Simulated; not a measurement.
**Pressure gauges and gaskets: equation-of-state parameters at work**

Bulk modulus and its pressure derivative give the pressure that a small compression needs; a soft, simple solid makes a sensitive pressure gauge, a stiff one a good anvil or seat.

NaCl serves as the reference. Hydrostatic compression by 2 % of the volume (V₀/V = 1.0204), no change of phase.

### Data

Methods, by column: B₀, B₀′: r²SCAN, Birch–Murnaghan fit of energy against volume; volume per atom: r²SCAN, relaxed cell.

The figures follow from the printed values by these rules: linear estimate = B₀ × compression; P = (B₀/B₀′)[(V₀/V)^B₀′ − 1]; modulus under load = B₀ + B₀′P; relative pressure = P/P_ref.

| crystal | B₀ (GPa) | B₀′ | V (Å³/atom) | linear estimate (GPa) | Murnaghan pressure (GPa) | modulus there (GPa) | pressure (relative) |
|---|---|---|---|---|---|---|---|
| NaCl (rock salt), reference | 27.5 | 4.7 | 22.04 | 0.55 | 0.5826 | 30.2 | 1.00 |
| TaSiAs (P4/nmm, tP6) | 167 | 4.5 | 16.09 | 3.3 | 3.531 | 183 | 6.1 |
| Sc6RhTe2 (P-62m, hP9) | 77.2 | 4.5 | 22.04 | 1.5 | 1.632 | 84.5 | 2.8 |
| CuSe (P6₃/mmc, hP12) | 72.7 | 4.8 | 19.89 | 1.5 | 1.542 | 80.1 | 2.6 |
| In3S4 (Fd-3m, cF56) | 61.4 | 5.5 | 24.11 | 1.2 | 1.311 | 68.6 | 2.3 |

Runs started from generated or typed cells of the structure named: NaCl. Whether these are the forms stable at ambient conditions was not checked: TaSiAs (P4/nmm, tP6); Sc6RhTe2 (P-62m, hP9); CuSe (P6₃/mmc, hP12); In3S4 (Fd-3m, cF56). In3S4 is an idealised spinel with every indium site filled; the known indium sulfide of this type, In2S3, has vacancies on indium sites, so the row doesn't stand for it. Spin–orbit coupling is left out unless named.

### Worked example

For CuSe (P6₃/mmc, hP12), step by step:

- linear estimate: 72.7 × 2/100 = 1.5 GPa
- P = (72.7/4.8) × (1.0204^4.8 − 1) = 1.542 GPa
- modulus there: 72.7 + 4.8 × 1.542 = 80.1 GPa
- relative pressure: 1.542/0.5826 = 2.6

### Result

Ranking by relative pressure, highest first: TaSiAs (P4/nmm, tP6) (6.1 ± 0.30), Sc6RhTe2 (P-62m, hP9) (2.8 ± 0.14) ≈ CuSe (P6₃/mmc, hP12) (2.6 ± 0.13), In3S4 (Fd-3m, cF56) (2.3 ± 0.11), NaCl (1.00 ± 0.050). The ± follows from allowances picked for this note (B₀ 5 %, B₀′ 0.4), carried to first order and added in quadrature, each row's own inputs moving alone; ≈ joins neighbours closer than their two ± added in quadrature.

### Caveats

B₀′ is the least certain number of such a fit, often by half a unit. Where several phases of a formula are at hand, those over 0.1 eV/atom above the lowest were not drawn (by r²SCAN where it compared them, else by the largest value; a layered or molecular lowest phase counts only with a dispersion term); other phases could lie lower still. The rows are a sample and no shortlist: familiar crystals first, some related and some not, whatever their agreement with measurement; tables with many equal figures were not kept. Limits of the draw: no crystals whose layers are held together by dispersion alone (in CuSe, Se–Se bonds link the layers), B₀′ of 2 to 8; no unfamiliar magnets, and cubic perovskites only if shown or known to be stable. As a rule kept out of such tables: 4f compounds, open-shell compounds run without a Hubbard term, cells found unstable in the tests at hand, cells close to a higher symmetry, and runs set to a pressure or over 12 % in volume from the crystal's fullest run.
